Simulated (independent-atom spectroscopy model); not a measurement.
# CsS₃: neutron scattering length density

Material: CsS₃, density 3.104 g/cm³ (from a cell in the Crystallography Open Database). Calculated from tabulated bound coherent scattering lengths (real part) and cross sections, with absorption scaled as 1/v; nuclear scattering only.

Wavelength 1.54 Å.

| Item | Value |
| --- | --- |
| Scattering length density | 1.14 × 10⁻⁶ Å⁻² |
| Critical q | 0.00757 Å⁻¹ |
| Absorption coefficient | 0.214 cm⁻¹ |
| Incoherent coefficient | 0.00188 cm⁻¹ |
| N × coherent cross section (no crystal structure) | 0.0550 cm⁻¹ |
| 1/e length, absorption and incoherent | 46.4 mm |
| X-ray scattering length density at Cu Kα (rₑNΣf₁, Henke) | 23.8 × 10⁻⁶ Å⁻² |
